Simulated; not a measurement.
## How the functional moves the response of YAl (Pm-3m) (LDA, PBEsol)

```
CELL_PARAMETERS angstrom
3.53023 0.00000 0.00000
0.00000 3.53023 0.00000
0.00000 0.00000 3.53023
ATOMIC_POSITIONS crystal
Y 0.50000 0.50000 0.50000
Al 0.00000 0.00000 0.00000
```

This cell (22.00 Å³ an atom) was relaxed by PAW under LDA, and each functional gets its own cell relaxed so. Quantity: elastic moduli (Hill averages, relaxed ions; θ_D from sound speeds over directions). The structure is a database entry and needn't be the stable phase.

Runs: (1) LDA, all-electron LAPW, scalar-relativistic; k mesh 14×14×14, strains of ±0.005, Fermi-Dirac smearing of 0.100 eV, basis error target 0.5 meV/atom. (2) PBEsol, all-electron LAPW, scalar-relativistic; k mesh 12×12×12, strains of ±0.005, Fermi-Dirac smearing of 0.050 eV, basis error target 1 meV/atom.

Under LDA: B = 70.8 GPa, G = 38.1 GPa, C11 = 89.8 GPa, C44 = 71.9 GPa, ν = 0.272, θ_D = 332 K.

Problem. Which way does PBEsol move the volume, and by how much?

Solution. a = 3.564 Å, 22.64 Å³ an atom: 2.9 % larger.

Problem. What does PBEsol give for these quantities?

Solution. 

```csv
quantity,LDA,PBEsol,change
B,70.8 GPa,68.5 GPa,-3 %
G,38.1 GPa,39.2 GPa,+3 %
C11,89.8 GPa,89.0 GPa,under 1 %
C44,71.9 GPa,72.1 GPa,under 1 %
ν,0.272,0.260,-4 %
θ_D,332 K,339 K,+2 %
```

Known limits: responses of metals move with mesh and smearing.

Wall times with 2 atoms in the input: PBEsol elastic-constant run, 2.4 min on one thread of Arm Neoverse V1; LDA elastic-constant run, 3 min on one thread of Intel Xeon Platinum 8488C (Sapphire Rapids). Launch command: `dft run input.yaml --threads 1 --pin off --max-ram 2560MiB --backend cpu --events-out ev --progress --plain --runs-dir out`. This isn't a like-for-like benchmark. The hosts were shared, so the times are rough. The program was a development build.
